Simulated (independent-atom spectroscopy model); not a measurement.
# Electron backscattering and penetration of K₃GdAs₂S₈

Material: K₃GdAs₂S₈, density 2.819 g/cm³ (from a DFT-relaxed cell). Monte Carlo simulation with 6000 electron tracks, free-atom Dirac elastic cross sections and the Joy-Luo stopping power; no straggling, secondaries or channelling.

Beam tilt 60° from the normal.

```csv
beam (keV),backscatter coefficient,mean exit energy / beam energy,depth holding 99 % of tracks (nm),median deposition depth (nm),radius holding 90 % of exits (nm)
25,0.50,0.78,4200,1100,2700
30,0.49,0.78,5700,1500,3500
50,0.49,0.78,14000,3700,8500
```

Run: 2.2 s of CPU time on 1 thread of Intel(R) Xeon(R) Processor @ 2.60GHz (shared host), peak memory 0.87 GiB.
